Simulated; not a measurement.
Hg$_{2}$O in space group Pn-3m (No. 224; O on 2a, Hg on 4b) at seven volumes, the unnamed program at the r²SCAN level (PAW), scaled uniformly. One row is withheld.

```json
[
 {"V (Å³/atom)": "21.012", "P (GPa)": "?"},
 {"V (Å³/atom)": "21.704", "P (GPa)": "3.62"},
 {"V (Å³/atom)": "22.397", "P (GPa)": "1.69"},
 {"V (Å³/atom)": "23.090", "P (GPa)": "0.00"},
 {"V (Å³/atom)": "23.782", "P (GPa)": "-1.41"},
 {"V (Å³/atom)": "24.475", "P (GPa)": "-2.50"},
 {"V (Å³/atom)": "25.168", "P (GPa)": "-3.30"}
]
```

Task: Fit the shown pressures and predict the withheld one.

Result: Third-order Birch–Murnaghan: P = (3/2)B₀(x^(7/2) − x^(5/2))[1 + (3/4)(B′ − 4)(x − 1)] with x = (V₀/V)^(2/3). Least squares on the six rows gives V₀ = 23.080 Å³/atom, B₀ = 49.70 GPa, B′ = 5.83. At V = 21.012, x = 1.0646 and P = 6.13 GPa. The run itself gave 5.94 GPa.

The start of the workflow was typed in or built on a structure type; neither database checked (COD, Materials Project) lists it. Whether it is the stable phase at ambient conditions was not checked. The r²SCAN relaxation kept the symmetry of its start; its stability against distortions is not shown here. Scalar-relativistic: spin–orbit coupling is off unless named, which matters more the heavier the elements.

Potentials: the earlier of the program's two PAW sets. The files were generated under PBE; for other functionals the program regenerates the frozen cores, and for LDA and PBEsol the local potential too.
